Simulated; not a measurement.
NbB (CsCl type), relaxed with r²SCAN (plane waves, PAW): a = 2.876 Å, b = 2.876 Å, c = 2.876 Å, α = 90.00°, β = 90.00°, γ = 90.00°.

- ΔH_f (eV/atom): 0.19
- B₀ by P(V) fit (GPa): 224

Task: The same phase is relaxed and computed with PBEsol in the same code. What are the cell and these values now?

Result: a = b = c = 2.8545 Å, α = β = γ = 90.00°.

* **ΔH_f (eV/atom)**: 0.14
* **B₀ by P(V) fit (GPa)**: 234

Constructed cells (a structure type filled with these elements, in neither database checked): NbB, CsCl type. Unstable at this level: NbB, CsCl type with r²SCAN; NbB, CsCl type with PBEsol. All cells were relaxed under the symmetry of their starts (and spin orders); stability against distortions was not tested throughout. Rows with no word on spin ran without spin polarisation. Spin–orbit coupling is left out wherever it is not named.

Potentials: the earlier of the program's two PAW sets. The files were generated under PBE; for other functionals the program regenerates the frozen cores, and for LDA and PBEsol the local potential too.

The program is a plane-wave DFT code.

Formation energies count from the lowest solids of the elements computed at the same level, not from gases.
